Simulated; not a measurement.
**Computed frozen-phonon scan: PbS (rock salt)**

Starting cell, PbS (rock salt):

```
CELL_PARAMETERS angstrom
      0.00000     6.00905     6.00905
      3.00453     3.00453     6.00905
      3.00453     3.00453     0.00000
ATOMIC_POSITIONS crystal
  Pb 0.00000 0.00000 0.00000
  Pb 0.50000 0.00000 0.00000
  S  0.00000 0.50000 0.50000
  S  0.50000 0.50000 0.50000
```

The atoms are displaced by Q × the pattern below (from a DFPT mode at X = (0.5, 0.5, 0.0), largest move 1; Q in Å), at fixed cell. It is one choice among 2 degenerate patterns. (q is in reciprocal vectors of the primitive cell; the cell shown is doubled to hold the pattern.)

```csv
atom,x,y,z
Pb1,0.000,-1.000,0.000
Pb2,0.000,1.000,0.000
S3,0.000,-0.087,0.000
S4,0.000,0.087,0.000
```

Computed with PBE (plane waves to 420 eV, PAW, scalar-relativistic). k mesh 10×10×10 (Γ-centred), Fermi-Dirac smearing 0.05 eV. The energy includes the smearing's −TS. Compression counts positive. PbS was relaxed with its symmetry unable to fall. Spin-orbit coupling is left out, though Pb is heavy. The relaxation of PbS began in Pnma and ended in this group. The zero of ΔE is the undisplaced structure.

```csv
Q (Å),ΔE (eV/cell),−dE/dQ from forces (eV/Å),P (GPa)
-0.180,0.0408,0.547,0.69
-0.150,0.0265,0.408,0.47
-0.120,0.0160,0.295,0.30
-0.090,0.0086,0.203,0.17
-0.060,0.0037,0.126,0.07
-0.030,0.0009,0.061,0.02
0.000,0.0000,0.000,0.00
0.030,0.0009,-0.061,0.02
0.060,0.0037,-0.126,0.07
0.090,0.0086,-0.203,0.17
0.120,0.0160,-0.295,0.30
0.150,0.0265,-0.408,0.47
0.180,0.0408,-0.547,0.69
```

What the scan shows:

The energy at Q = 0.180 Å is 40.8 meV/cell. Space group of the distorted cell: Cmcm (No. 63), lowered from Fm-3m. Symmetry of the curve: even: the same for both signs. Shape of the curve: a single well with its minimum at or next to zero displacement. Harmonic wavenumber from the curvature (finite differences): 36 cm⁻¹. Wavenumber by perturbation theory (DFPT, on another k mesh): 36 cm⁻¹.

(A displaced cell: forces are minus the slopes of the energy, force constants its curvatures, and phonons follow from these.)
